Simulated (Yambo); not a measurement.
Yambo run on a free-standing GaSe monolayer (symmetry P-6m2, slab cell 18.5 Å high). The wavefunctions are norm-conserving PBE (stringent potentials; Quantum ESPRESSO, 114 Ry, no spin-orbit coupling) ones on a 6×6×1 mesh (45 occupied bands); a = b = 3.7495 Å, c = 18.5000 Å, α = β = 90.00°, γ = 120.00°.

Yambo input:

```
rim_cut
gw0
dyson
el_el_corr
HF_and_locXC
ppa
em1d
rim_w
RandQpts= 1000000
RandGvec= 2 Ry
CUTGeo= "slab z"
EXXRLvcs= 114 Ry
VXCRLvcs= 456 Ry
Chimod= "HARTREE"
% BndsRnXp
 27 | 140 |
%
NGsBlkXp= 8 Ry
% LongDrXp
 1.0 | 1.0 | 0.0 |
%
RandGvecW= 996 mRy
PPAPntXp= 27.2114 eV
% GbndRnge
 1 | 140 |
%
GTermKind= "BG"
DysSolver= "n"
ExtendOut
% QPkrange
 1 | 1 | 45 | 46 |
 2 | 2 | 45 | 45 |
%
```

k points by index: 1 = Γ, 2 = (0, 0.167).

Resulting energies as the program prints them:

```
#    K-point    Band    Eo [eV]    E [eV]    E-Eo [eV]    Vxc [eV]    Vnlxc [eV]    Sc|Eo [eV]    Sc|E [eV]    dSc/dw|Eo [eV]    Re(Z)    Im(Z)
#
    1    45    -0.089119    -0.757530    -0.668411    -12.84781    -14.93181    1.222802    1.415589    -7.845919    0.776188    -0.002661
    1    46    2.139534    2.973103    0.833569    -13.11899    -9.395114    -2.666333    -2.890310    -7.309436    0.788251    -0.002617
    2    45    0.000000    -0.641374    -0.641374    -13.19718    -15.26492    1.240528    1.426364    -7.881795    0.775395    -0.002644
```
(The two width columns are left out.) Convergence of these settings isn't established.

Geometry relaxed with PBEsol.
